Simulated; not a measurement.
ZnO:
```cif
data_O2Zn2
_chemical_formula_sum 'Zn2 O2'
_space_group_name_H-M_alt 'P63mc'
_space_group_IT_number 186
_space_group_name_Hall 'P 6c -2c'
_cell_length_a 3.23490
_cell_length_b 3.23490
_cell_length_c 5.21190
_cell_angle_alpha 90.000
_cell_angle_beta 90.000
_cell_angle_gamma 120.000
loop_
_atom_site_label
_atom_site_type_symbol
_atom_site_symmetry_multiplicity
_atom_site_Wyckoff_symbol
_atom_site_fract_x
_atom_site_fract_y
_atom_site_fract_z
_atom_site_occupancy
Zn1 Zn 2 b 0.66667 0.33333 0.00238 1
O1 O 2 b 0.33333 0.66667 0.12282 1
```

Relaxed at zero pressure with DFT-r²SCAN with PAW potentials.

Problem. The volume is lowered by 9 % and shape and atoms relax at that volume. What pressure results, and how do the axes share the change?

Solution. 17.4 GPa; a -3.0 %, b -3.0 %, c -3.2 %; the energy rises by 53 meV/atom.

Problem. The gap sampled on the k-mesh is 1.24 eV before. And after?

Solution. 1.38 eV.

Problem. Give the new structure.

Solution. 
Space group P6₃mc (No. 186); a = 3.1363 Å, b = 3.1363 Å, c = 5.0458 Å, α = 90.00°, β = 90.00°, γ = 120.00°

| atom | site | symmetry | x | y | z |
|---|---|---|---|---|---|
| Zn | 2b | 3m. | 0.6667 | 0.3333 | 0.0025 |
| O | 2b | 3m. | 0.3333 | 0.6667 | 0.1227 |

The phase is kept; no other phase was compared at this pressure.

Space group P6_3mc (wurtzite). The cell was relaxed with r²SCAN under the symmetry of its start.

Potentials: the later of the program's two PAW sets.
